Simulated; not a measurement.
## Is this GePt2 stable against decomposition?

All numbers below come from an electronic-structure code, DFT PBE, scalar-relativistic, plane waves, PAW. All cells share a 420 eV cutoff and Γ-centred k meshes spaced at most about 0.3 Å⁻¹ (about 0.25 or finer for metals, 2π included). No spin polarisation.

Energies over the elements count from the elements' standard structures at the same level, with no fitted energy shifts.

All energies are static (0 K, no zero-point motion). Spin–orbit coupling, which can matter for Pt, is left out.

The competitors are the elements and 6 reference phases of this chemical system (from databases or known types: Ge2Pt, Ge2Pt3, Ge3Pt2, GePt, GePt2, GePt3), relaxed at the same level; other known phases may be missing.

The candidate was reached from: random cell.

```
CELL_PARAMETERS angstrom
2.35258 1.35827 2.61686
-2.35258 1.35827 2.61686
0.00000 -2.71653 2.61686
ATOMIC_POSITIONS crystal
Ge 0.50000 0.50000 0.50000
Pt 0.81638 0.81638 0.81638
Pt 0.18362 0.18362 0.18362
```

Task: Is it stable, and against what?

Result: Not stable. Its formation energy is -0.127 eV/atom. The lowest competing mixture at this composition is this:

```
 phase    space group             source  share of atoms  ΔE_f (eV/atom)
 GePt3  C2/m (No. 12)  Materials Project          0.4444          -0.317
Ge2Pt3  Pnma (No. 62)                COD          0.5556          -0.425
```

The mixture lies at -0.377 eV/atom, and the candidate lies 0.25 eV/atom above it. The candidate matches no cell in the subsets of the Crystallography Open Database and the Materials Project at hand. A phase this far over the hull is unlikely to be made.
